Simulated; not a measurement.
# Is this TaAl stable against decomposition?

These are results of DFT PBE, scalar-relativistic, plane waves, PAW, not measurements. All cells share a 420 eV cutoff and Γ-centred k meshes spaced at most about 0.3 Å⁻¹ (about 0.25 or finer for metals, 2π included). No spin polarisation.

The zero of energy is the elements' standard structures at the same level; no fitted shifts are applied.

These are static total energies at zero pressure. Spin–orbit coupling, which can matter for Ta, is left out.

The competitors are the elements and 3 reference phases of this chemical system (from databases or known types: Ta2Al, Ta5Al3, TaAl3), relaxed at the same level; other known phases may be missing.

The candidate was reached from: ZrCd type (P4/nmm).

Space group P4/nmm:1 (No. 129). a = 2.860 Å, b = 2.860 Å, c = 8.360 Å, α = 90.00°, β = 90.00°, γ = 90.00°
```tsv
atom	site	symmetry	x	y	z
Ta	2c	4mm	0.0000	0.5000	0.8582
Al	2c	4mm	0.0000	0.5000	0.3792
```

The lowest competing mixture at this composition:

```json
{"phase": "TaAl3", "space group": "I4/mmm (No. 139)", "source": "COD", "share of atoms": "0.4000", "ΔE_f (eV/atom)": "-0.314"}
{"phase": "Ta2Al", "space group": "P4_2/mnm (No. 136)", "source": "Materials Project", "share of atoms": "0.6000", "ΔE_f (eV/atom)": "-0.249"}
```

Problem. What are the hull's energy here, the candidate's formation energy and its margin?

Solution. The hull lies at -0.275 eV/atom, the weighted sum of the last column. The candidate has -0.057 eV/atom, which is 0.22 eV/atom above it. The candidate matches no cell in the subsets of the Crystallography Open Database and the Materials Project at hand. The margin is far too high for a likely synthesis.
